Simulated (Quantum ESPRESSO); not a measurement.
## SrTiO$_{3}$ (Pm-3m) under strain

```
SrTiO3
1.0
    3.91270     0.00000     0.00000
    0.00000     3.91270     0.00000
    0.00000     0.00000     3.91270
Sr Ti O
1 1 3
Direct
  0.00000   0.00000   0.00000
  0.50000   0.50000   0.50000
  0.50000   0.00000   0.50000
  0.00000   0.50000   0.50000
  0.50000   0.50000   0.00000
```
The cell was made here from a computed Materials Project entry: atoms relaxed in the unchanged cell (PBE without dispersion, pw.x of a modified build of Quantum ESPRESSO, symmetry kept). The parent is SrTiO3 in Pm-3m. Stability against distortions was not tested. The run has no spin polarisation.

The last row's change in full: strained by +2 % along the cube axis and by -1 % across it, atoms relaxed (PBE, pw.x of Quantum ESPRESSO); the other rows go along the same path.

Method: field gradients by PBE PAW (JTH datasets; density from pw.x of Quantum ESPRESSO, gradients reconstructed from it by a script), 22.5 Ha, k-mesh 6×6×6 through Γ. Values are those of the named site's first atom. Cores are frozen. Against all-electron runs on small test molecules, this scheme's |Vzz| missed by −2 to +6 % on O. Sr, Ti had no test against all-electron runs.

Unchanged cell: Vzz Sr (a.u.) = 0.000, Vzz Ti (a.u.) = 0.000, Vzz O2 (a.u.) = 0.122.

**Question.** How do these values move along the path (axial strain (%): -2, +2)?

**Answer.** 
| axial strain (%) | Vzz Sr (a.u.) | Vzz Ti (a.u.) | Vzz O2 (a.u.) |
|---|---|---|---|
| -2 | -0.030 | -0.344 | 0.030 |
| 0 | 0.000 | 0.000 | 0.122 |
| +2 | 0.049 | 0.325 | 0.209 |

As single numbers, gradients under 0.02 a.u. lie near what cutoff and mesh leave (some 0.003 a.u. in our sweeps); these rows share cutoff and mesh counts, so their differences are steadier.
